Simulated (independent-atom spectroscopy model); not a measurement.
## X-ray reflectivity of Nb / MgO

Calculated: specular X-ray reflectivity by Parratt recursion with Névot-Croce roughness and Henke factors; no beam divergence or background; θ is the grazing angle of incidence, not 2θ. Photon energy 8047.8 eV; layers from the top.

| layer | density (g/cm³) | thickness (nm) | roughness of its top (nm) |
| --- | --- | --- | --- |
| Nb | 8.56 | 4.36 | 0.4 |
| MgO | 3.58 | substrate | 0.93 |

(θ (°), log₁₀ R): (0.100, -0.01), (0.150, -0.02), (0.200, -0.03), (0.250, -0.05), (0.300, -0.31), (0.350, -0.52), (0.400, -0.70), (0.450, -0.87), (0.500, -1.05), (0.550, -1.22), (0.600, -1.40), (0.650, -1.59), (0.700, -1.79), (0.750, -1.99), (0.800, -2.21), (0.850, -2.43), (0.900, -2.65), (0.950, -2.87), (1.000, -3.06), (1.050, -3.21), (1.100, -3.31), (1.150, -3.36), (1.200, -3.40), (1.250, -3.43), (1.300, -3.46), (1.350, -3.51), (1.400, -3.56), (1.450, -3.62), (1.500, -3.70), (1.550, -3.78), (1.600, -3.86), (1.650, -3.96), (1.700, -4.05), (1.750, -4.14), (1.800, -4.24), (1.850, -4.33), (1.900, -4.41), (1.950, -4.49), (2.000, -4.57), (2.050, -4.64)

The reflectivity stays below one half from 0.3° on. Away from its ends the grid shows no minima deeper than 0.02 in log₁₀ R, and log₁₀ R is -4.6 at 2.05°.
